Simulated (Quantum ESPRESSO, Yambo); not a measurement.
## G0W0 results for SiO2

```cif
data_O8Si4
_chemical_formula_sum 'O8 Si4'
_space_group_name_H-M_alt 'P 1'
_space_group_IT_number 1
_cell_length_a 5.04071
_cell_length_b 6.98077
_cell_length_c 5.02315
_cell_angle_alpha 90.000
_cell_angle_beta 90.000
_cell_angle_gamma 90.000
loop_
_space_group_symop_operation_xyz
  'x, y, z'
loop_
_atom_site_label
_atom_site_type_symbol
_atom_site_fract_x
_atom_site_fract_y
_atom_site_fract_z
_atom_site_occupancy
O1 O 0.65637 0.30044 0.44784 1
O2 O 0.34363 0.69956 0.94784 1
O3 O 0.84363 0.80044 0.94784 1
O4 O 0.15637 0.19956 0.44784 1
O5 O 0.51570 0.94825 0.30256 1
O6 O 0.48430 0.05175 0.80256 1
O7 O 0.98430 0.44825 0.80256 1
O8 O 0.01570 0.55175 0.30256 1
Si1 Si 0.04555 0.62483 0.99961 1
Si2 Si 0.95445 0.37517 0.49961 1
Si3 Si 0.45445 0.12483 0.49961 1
Si4 Si 0.54555 0.87517 0.99961 1
```

The geometry is that of Materials Project entry mp-554089, symmetrised and not relaxed again.

Starting point: PBEsol (Quantum ESPRESSO, PseudoDojo norm-conserving, 84 Ry, no spin-orbit coupling). G0W0 in Yambo: 2×2×2 Γ-centred k mesh, 327 bands and a 8 Ry block in the screening, 327 bands in G with the Bruneval-Gonze terminator, plasmon pole fitted at 27.2 eV.

```json
{
  "PBEsol gap along the band path": "5.82 eV",
  "PBEsol gap between the mesh's edge points (Γ → Γ)": "5.82 eV",
  "G0W0 gap between the same points": "8.77 eV"
}
```

| k point | band | E PBEsol (eV) | E QP (eV) | shift (eV) | Z |
|---|---|---|---|---|---|
| Γ | VB | 0.00 | -1.90 | -1.90 | 0.82 |
| Γ | CB | 5.82 | 6.87 | 1.05 | 0.88 |
| (0, 0, -0.5) | VB | -0.34 | -2.29 | -1.95 | 0.82 |
| (0, 0, -0.5) | CB | 7.81 | 9.16 | 1.34 | 0.87 |
| (0, -0.5, -0.5) | VB | -0.01 | -1.90 | -1.89 | 0.82 |
| (0, -0.5, -0.5) | CB | 8.10 | 9.65 | 1.54 | 0.87 |
| (-0.5, 0, 0) | VB | -0.33 | -2.28 | -1.95 | 0.82 |
| (-0.5, 0, 0) | CB | 7.81 | 9.12 | 1.31 | 0.87 |
| (-0.5, 0, -0.5) | VB | -0.44 | -2.38 | -1.94 | 0.82 |
| (-0.5, 0, -0.5) | CB | 8.88 | 10.32 | 1.44 | 0.87 |
| (-0.5, -0.5, 0) | VB | -0.32 | -2.28 | -1.96 | 0.82 |
| (-0.5, -0.5, 0) | CB | 8.11 | 9.65 | 1.53 | 0.87 |
| (-0.5, -0.5, -0.5) | VB | -0.50 | -2.46 | -1.96 | 0.82 |
| (-0.5, -0.5, -0.5) | CB | 9.33 | 10.94 | 1.61 | 0.86 |

Energies count from the PBEsol valence-band maximum.

Nearest settings tried, and what they do to the gap: 120 bands in G: +4 meV; 120 bands in W, 120 bands in G: +53 meV; 2 Ry block (59 vectors against 479): +259 meV. Not varied: mesh. So the settings aren't converged at that level. The k mesh is coarse.

This is not the ordinary phase of the substance; no match was found in the copy of COD used, and its stability was not checked.
